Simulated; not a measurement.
An input:

Input:
```yaml
crystal:
  lattice:
    - [0.0, 2.745, 2.745]
    - [2.745, 0.0, 2.745]
    - [2.745, 2.745, 0.0]
  atoms:
    - { symbol: Yb, position: [0.0, 0.0, 0.0], spin: 1.0 }
kpoints:
  mp_grid: { grid: [10, 10, 10] }
basis: { xc_grid: 2 }
hamiltonian:
  xc: pbe
  dispersion: d3bj
  pseudopotentials: { paw: { folder: ./paw }, kind: paw }
magnetization: { spin_polarized: true }
scf:
  occupations: { method: gaussian, width: 0.1 }
relax:
  f_tol: 0.02
  max_steps: 150
  cell: {}
output: { eigenvalues: true, populations: true }
```

How many symmetry operations and irreducible k-points will the run report?

48 operations, 47 of 1000 k-points.

With a cutoff of 420 eV, how many plane waves at Γ?

869.

It took about 30 core-seconds (a rough figure) on shared server cores.

Space group Fm-3m (fcc (Cu type)). Symmetry was held in the PBE+D3(BJ) relaxation. The workflow began spin-polarised and lost its moments. The 4f shell is in the valence. No Hubbard U is applied. The pairwise dispersion correction was not fitted to metals. Scalar-relativistic: spin–orbit coupling is off unless named, which matters more the heavier the elements.

Potentials: the earlier of the program's two PAW sets.

The program is a plane-wave DFT code.
